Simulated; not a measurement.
A: SiS₂ (SiS2 type, space group Ibam), a = 6.366 Å, b = 11.113 Å, c = 5.593 Å, α = β = γ = 90.00°
B: SiSe2 (SiS2 type, space group Ibam), a = 6.615 Å, b = 11.269 Å, c = 5.933 Å, α = 90.00°, β = 90.00°, γ = 90.00°
C: Te (trigonal-Te type, space group P3_121), a = 4.5182 Å, b = 4.5182 Å, c = 5.9555 Å, α = 90.00°, β = 90.00°, γ = 120.00°
D: MgH$_{2}$ (rutile), a = b = 4.5173 Å, c = 3.0129 Å, α = β = γ = 90.00°

Scan: energy against volume (even scaling of the relaxed cell, symmetry kept). One method and one kind of scan serve all of them; meshes and ranges differ. All were relaxed with their symmetry unable to fall. Spin-orbit coupling is left out. SiS2 and SiSe2 are in their known chain structure, but PBE without a dispersion correction leaves the chains too far apart, so their bulk moduli here are those of over-expanded cells.

Order them by bulk modulus at fixed cell shape (fitted) (highest first) at the level PBE (plane waves to 420 eV, PAW, scalar-relativistic).

D (51.0 GPa), C (23.3 GPa), A (11.3 GPa), B (8.5 GPa)

(A scan under strain: stresses follow from slopes of the energy per volume, elastic moduli from its curvatures.)
